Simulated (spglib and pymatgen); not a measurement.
A powder of Li is trigonal.

Simulated powder pattern, Mo Kα, λ = 0.71073 Å (kinematic, ideal powder, no thermal factors, no anomalous dispersion; the 18 strongest lines at most, above 1 %, up to 2θ = 45°):

```json
[
 {"2θ (°)": "15.43", "I/Imax (%)": "35"},
 {"2θ (°)": "15.75", "I/Imax (%)": "15"},
 {"2θ (°)": "16.44", "I/Imax (%)": "50"},
 {"2θ (°)": "16.98", "I/Imax (%)": "100"},
 {"2θ (°)": "17.85", "I/Imax (%)": "84"},
 {"2θ (°)": "19.99", "I/Imax (%)": "7.2"},
 {"2θ (°)": "21.22", "I/Imax (%)": "17"},
 {"2θ (°)": "23.94", "I/Imax (%)": "9.3"},
 {"2θ (°)": "26.69", "I/Imax (%)": "38"},
 {"2θ (°)": "28.46", "I/Imax (%)": "24"},
 {"2θ (°)": "30.06", "I/Imax (%)": "17"},
 {"2θ (°)": "31.51", "I/Imax (%)": "44"},
 {"2θ (°)": "31.81", "I/Imax (%)": "15"},
 {"2θ (°)": "32.30", "I/Imax (%)": "14"},
 {"2θ (°)": "39.41", "I/Imax (%)": "7.0"},
 {"2θ (°)": "41.99", "I/Imax (%)": "10"},
 {"2θ (°)": "42.38", "I/Imax (%)": "9.5"},
 {"2θ (°)": "43.12", "I/Imax (%)": "13"}
]
```

Task: What lattice and cell parameters give these lines?

Result: Centring R, a = b = 3.079 Å, c = 22.369 Å, α = β = 90.00°, γ = 120.00°. Lines: 15.43° (1 0 -1 1), 15.75° (0 1 -1 2), 16.44° (0009), 16.98° (1 0 -1 4), 17.85° (0 1 -1 5), 19.99° (1 0 -1 7), 21.22° (0 1 -1 8), 23.94° (1 0 -1 10), 26.69° (1 1 -2 0), 28.46° (1 0 -1 13), 30.06° (0 1 -1 14), 31.51° (1 1 -2 9), 31.81° (0 2 -2 4), 32.30° (2 0 -2 5), 39.41° (0 2 -2 13), 41.99° (2 1 -3 4), 42.38° (1 2 -3 5), 43.12° (1 1 -2 18). The structure behind the pattern has space group R-3m, hexagonal axes (No. 166); the lines alone need not fix it.

The structure is the DFT-relaxed one (GGA, GGA+U or r2SCAN) of Materials Project entry mp-1018134. Analysis: spglib and pymatgen, 0.01 Å.
